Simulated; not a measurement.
S vacancy in SrEuS2

Computed with a plane-wave PAW code (scalar-relativistic, PAW set soft_2): PBEsol+U (Eu 6 eV), collinear spin, 420 eV cutoff, k-mesh 2×2×2 shifted by half a step.

The relaxed host crystal (Kohn–Sham gap 1.07 eV):

```
CELL_PARAMETERS angstrom
2.09444 1.20922 6.83797
-2.09444 1.20922 6.83797
0.00000 -2.41845 6.83797
ATOMIC_POSITIONS crystal
Eu 0.00000 0.00000 0.00000
S 0.74874 0.74874 0.74874
S 0.25126 0.25126 0.25126
Sr 0.50000 0.50000 0.50000
```

Supercell of 16 atoms, rows of the matrix [[-1,1,-1],[1,-1,-1],[-1,-1,1]] times the cell vectors; S vacancy at (0.749, 0.749, 0.749) in fractions of the cell above. Atoms are relaxed at the host's cell, from a start shaken by 0.03 Å near the defect. The cell loses 1 of its 8 S, so this is a heavily defective crystal.

Distances from the empty S site (Å), by shell of the perfect crystal:

```csv
shell,perfect crystal,"relaxed, charge 0"
3 Eu,2.95,2.97
3 Sr,2.98,2.99
```

```
charge  moment of the cell (μB)  gap of the cell on the mesh (eV)                                carriers
     0                    28.50                              0.00  in a band of the host or near its edge
```

On this mesh the host's own supercell has a gap of 1.75 eV.

At charge 0 a carrier lies in a band of the host or at its edge (levels aligned by the semicore states), so it isn't shown to be bound to the defect (semilocal functionals spread carriers too far and can miss a bound one), and no level is taken from that state. At charge 0 the unpaired electrons sit on atoms with moments (μB): 4 Eu of 6.85.

No formation energy is given, since the neutral cell holds a carrier in a band.

Caveats: bands were filled unevenly over the k points at some point of the run; open f or d shells may hold a state above the lowest; semilocal functionals make gaps too small, which shifts levels too; small supercell, so energies and levels can be off by tenths of an eV; one random start near the defect, so other minima are possible.

Cost: 4 of the runs behind this (inputs of 4 to 16 atoms) took 5.7 to 53 s of wall time each, on 8 threads of Arm Neoverse V2. Among them: PBEsol+U single point (16 atoms), 5.7 s; PBEsol+U cell relaxation (4 atoms), 33 s; PBEsol+U relaxation (15 atoms), 53 s. Launch command: `dft run input.yaml --threads 8 --pin off --max-ram 14336MiB --backend cpu --events-out ev --progress --plain --runs-dir out`. This isn't a like-for-like benchmark. The machines were shared, and the program was a development build.
